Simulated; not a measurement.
**Calculated with an electronic-structure code: ZrZn₃, settings compared**

input.yaml:

```yaml
crystal:
  lattice:
    - [-0.05680079, 3.21636302, 3.19142287]
    - [3.19296972, 0.00968545, 3.12493664]
    - [3.22743095, 3.18433701, -0.02477478]
  atoms:
    - { symbol: Zr, position: [0.938457, 0.9617, 0.012186] }
    - { symbol: Zn, position: [0.484658, 0.531304, 0.441662] }
    - { symbol: Zn, position: [0.267138, 0.199205, 0.232902] }
    - { symbol: Zn, position: [0.752423, 0.724423, 0.729207] }
kpoints:
  mp_grid: { grid: [5, 5, 5], shift: [0.0, 0.0, 0.0] }
magnetization:
  spin_polarized: false
scf:
  occupations: { method: fermi_dirac, width: 0.1001 }
hamiltonian:
  pseudopotentials: { kind: paw }
  xc: lda
basis:
  ecutwfc: 420
output:
  forces: true
  stress: true
  eigenvalues: true
```

Launch command:

```bash
dft run input.yaml --threads 1 --pin off --max-ram 2560MiB --backend cpu --events-out ev --progress --plain --runs-dir out
```

Origin of the cell: a known structure type with other elements, at an estimated volume, so it need not be a known compound.

Output of this run (shortened):

```
SCF iter   1: F=—  HF=-13816.414660 eV  Δρ=6.05e-3  dr2=1.20e-2
SCF iter   2: F=—  HF=-13816.412430 eV  Δρ=3.03e-3  dr2=4.33e-3
SCF iter   3: F=—  HF=-13816.412015 eV  Δρ=1.99e-3  dr2=1.08e-3
SCF iter   4: F=—  HF=-13816.411527 eV  Δρ=3.62e-4  dr2=1.04e-4
SCF iter   5: F=—  HF=-13816.411512 eV  Δρ=1.13e-4  dr2=4.41e-6
SCF iter   6: F=—  HF=-13816.411512 eV  Δρ=7.98e-5  dr2=2.43e-6
SCF iter   7: F=—  HF=-13816.411511 eV  Δρ=1.97e-5  dr2=2.06e-7
SCF iter   8: F=-13816.411511 eV  HF=-13816.411511 eV  Δρ=4.97e-6  dr2=1.75e-8
SCF 1 converged in 8 iterations: F = -13816.411511 eV  dr2 = 1.75e-8
SCF converged after 8 iterations
Free energy (F): -13816.411511 eV
Harris-Foulkes:  -13816.411511 eV  (|F-HF|=1.34e-8)
Internal energy: -13816.355566 eV  (E = F + TS)
E sigma→0 (E₀):  -13816.383538 eV
Entropy (-TS):   -0.055945 eV (-13.986 meV/atom)
Fermi energy:    12.640286 eV
--- Per-component energies (eV) ---
  E_band       = 73.555730
  E_kinetic    = 730.907504
  E_local      = -5266.563654  (includes V_loc(G=0)·N_el)
  E_nonlocal   = 1920.697746
  E_hartree    = 2149.838654
  E_xc         = -570.945564
  E_vxc        = -355.889587  (∫ρ·V_xc dr)
  E_paw        = -8104.640630  (= ΣΔE_a)
  E_vpaw       = -1255.271700  (= ΣTr[D̂ρ^β])
  E_aug_tail   = -0.001048  (compensation charges beyond the density's cutoff)
  E_ewald      = -4680.690398
  E_core_change = 5.041825  (= ΣΔE_core)
  E_smearing   = -0.055945  (= −TS)
  Σ components = -13816.411511   (vs F -13816.411511, Δ=0.00e0)
--- Forces (eV/Å), atoms counted from 1 ---
  atom   1  Zr    -0.667530     0.964738     1.989125
  atom   2  Zn    -0.371537     0.561963    -0.850881
  atom   3  Zn     1.072518    -1.035721    -0.476458
  atom   4  Zn    -0.033437    -0.490977    -0.661809
  max |Σ_I F_I| component: 2.30e-5 eV/Å
--- Stress (GPa, compression-positive) ---
       -4.678287      -0.505708      -0.070189
       -0.505708      -4.838943       1.057744
       -0.070189       1.057744      -2.027244
  P = ⅓ Tr σ = -3.8482 GPa (-38.482 kbar)
```

The same input was run again with these changes:

1. `basis.xc_grid` default → 4; `kpoints.mp_grid.shift` [0.0, 0.0, 0.0] → [0.5, 0.5, 0.5]
2. `kpoints.mp_grid.grid` [5, 5, 5] → [8, 8, 8]
3. `hamiltonian.pseudopotentials` { kind: paw } → { kind: paw, source: jth }
4. `total_charge` default → 6; `scf.max_iter` default → 75

```csv
run,end,SCF iterations,P (GPa),max force component (eV/Å),gap on mesh (eV),moment (μB),ΔE(σ→0) (meV/atom)
base,converged,8,-3.85,1.989,none,–,0
1,converged,8,-4.02,2.015,none,–,-2.69
2,converged,8,-4.01,2.011,none,–,-3.49
3,converged,10,-3.96,1.984,none,–,–
4,converged,14,–,3.484,none,–,–
```

Energies are compared only where functional, datasets, charge and starting cell are the same.

Not properties of the system: run 4 (a charge that the system can't hold).

Caveats of the base run: no moments, though an odd count or open d shells may carry them; the k mesh is coarse if the cell is a metal.

Run 3: the cutoff lies below the datasets' advice.
Run 4: charged cell with a uniform background, whose pressure depends on convention.

The base run took 6.2 s of wall time on 1 CPU thread(s) of a shared host, from the program's own first density.
